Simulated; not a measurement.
NbO in space group Pm-3m (No. 221; Nb on 3c, O on 3d) at seven volumes, plane-wave PAW PBE, scaled uniformly. One row is withheld.

| V (Å³/atom) | P (GPa) |
|---|---|
| 11.508 | 28.11 |
| 11.887 | 17.20 |
| 12.266 | 7.89 |
| 12.646 | 0.00 |
| 13.025 | -6.70 |
| 13.405 | ? |
| 13.784 | -17.28 |

Question: Fit the shown pressures and predict the withheld one.

Answer: P = (3/2)B₀(x^(7/2) − x^(5/2))[1 + (3/4)(B′ − 4)(x − 1)] with x = (V₀/V)^(2/3). Least squares on the six rows gives V₀ = 12.646 Å³/atom, B₀ = 242 GPa, B′ = 4.39. At V = 13.405, x = 0.9619 and P = -12.41 GPa. The run itself gave -12.43 GPa.

The workflow started from an entry of the Crystallography Open Database (COD), which files this formula under 3 space groups. Whether it is the stable phase at ambient conditions was not checked. Symmetry was held in the PBE relaxation; its stability against distortions is not shown here. The run is not spin-polarised.

Potentials: the later of the program's two PAW sets.
